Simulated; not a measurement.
PrGaPt:
```xyz
12
Lattice="7.1111 0.0000 0.0000 0.0000 4.5076 0.0000 0.0000 0.0000 7.7561" Properties=species:S:1:pos:R:3 pbc="T T T"
Pr     0.1623     1.1269     5.4042
Pr     6.9488     3.3807     2.3519
Pr     3.3932     3.3807     1.5261
Pr     3.7179     1.1269     6.2300
Ga     1.1667     1.1269     0.5769
Ga     5.9444     3.3807     7.1791
Ga     2.3888     3.3807     4.4550
Ga     4.7223     1.1269     3.3011
Pt     1.9968     1.1269     3.1000
Pt     5.1143     3.3807     4.6561
Pt     1.5587     3.3807     6.9780
Pt     5.5524     1.1269     0.7780
```
The run started spin-polarised and ended ferromagnetic, with the four Pr moments parallel.

Relaxed with r²SCAN. Special points in fractions of this cell's reciprocal vectors: Γ (0.000, 0.000, 0.000); X (0.500, 0.000, 0.000); S (0.500, 0.500, 0.000); Y (0.000, 0.500, 0.000); Z (0.000, 0.000, 0.500); U (0.500, 0.000, 0.500); R (0.500, 0.500, 0.500); T (0.000, 0.500, 0.500).

Q: List the band energies nearest the Fermi level at these points for DFT-r²SCAN with PAW potentials.

A: In eV from the Fermi level; about four levels below and three above (degenerate sets whole), none deeper than 8.9 eV; points with the same levels are listed once.

```
k                      below                above
---  -----------------------  -------------------
Γ ↑  -0.70 -0.69 -0.62 -0.17       0.09 0.27 0.32
X ↑  -0.79 -0.79 -0.74 -0.74  0.00 0.00 0.07 0.07
S ↑  -0.61 -0.61 -0.61 -0.61  0.06 0.06 0.06 0.06
Y ↑  -0.38 -0.38 -0.01 -0.01  0.17 0.17 0.43 0.43
Z ↑  -0.52 -0.52 -0.52 -0.52  0.05 0.05 0.42 0.42
U ↑  -0.63 -0.63 -0.55 -0.55  0.09 0.09 0.22 0.22
R ↑  -0.68 -0.68 -0.68 -0.68  0.19 0.19 0.19 0.19
T ↑  -0.39 -0.39 -0.06 -0.06  0.10 0.10 0.39 0.39
Γ ↓  -0.90 -0.85 -0.71 -0.38       0.07 1.12 1.43
X ↓  -2.72 -2.72 -0.85 -0.85  0.07 0.07 0.82 0.82
S ↓  -0.84 -0.84 -0.84 -0.84  0.54 0.54 0.54 0.54
Y ↓  -1.46 -1.46 -0.18 -0.18  0.30 0.30 0.62 0.62
Z ↓  -0.37 -0.37 -0.24 -0.24  0.58 0.58 0.98 0.98
U ↓  -1.07 -1.07 -0.38 -0.38  0.22 0.22 0.85 0.85
R ↓  -0.85 -0.85 -0.85 -0.85  0.76 0.76 0.76 0.76
T ↓  -0.92 -0.92 -0.59 -0.59  0.26 0.26 0.35 0.35
```

Space group Pnma. The workflow started from a Materials Project entry (that database holds measured and hypothetical structures alike); the Crystallography Open Database copy checked does not list it. Whether it is the stable phase at ambient conditions was not checked. The r²SCAN relaxation kept the symmetry of its start; whether a distortion lowers the energy is not shown. Magnetic state: ferromagnetic, the only order run, not a proven ground state. Caveat: open 4f shells can settle in a state that is not the lowest. Other orbital occupations within this spin state were not tried. No Hubbard U is applied. Scalar-relativistic: spin–orbit coupling is off unless named, which matters more the heavier the elements.

Potentials: the later of the program's two PAW sets.
